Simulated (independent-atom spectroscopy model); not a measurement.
KMnH₄Cl₃O₂: X-ray fluorescence

Material: KMnH₄Cl₃O₂, density 2.169 g/cm³ (from a DFT-relaxed cell). Calculated with the Sherman equation for a thick sample under monochromatic light: primary fluorescence only, ideal detector. Only a fixed set of main lines is modelled (Kα, Kβ; from Sc Lℓ, Lη, Lα, Lβ1-4,6,15, Lγ1-3; from Gd Mα and Mβ, which are rough), and Siegbahn partners within 80 eV are merged at their weighted mean. Lines under 1 keV or 0.3 % are left out.

Conditions: 8.048 keV photons, incidence 45°, take-off 45° from the surface.

```
energy (keV)  assignment  relative intensity  depth (μm)
       2.622    Cl Kα1,2                16.9         6.7
       2.816    Cl Kβ1,3                 1.6         7.6
       3.313     K Kα1,2                 7.2         4.1
       3.590     K Kβ1,3                0.99         4.8
       5.895    Mn Kα1,2               100.0          10
       6.490    Mn Kβ1,3                15.5          12
```

The depth is the 1/e sampling depth of each line in this geometry.

No peak is listed for H, O: its lines are not excited, lie outside the range or fall under the cut.
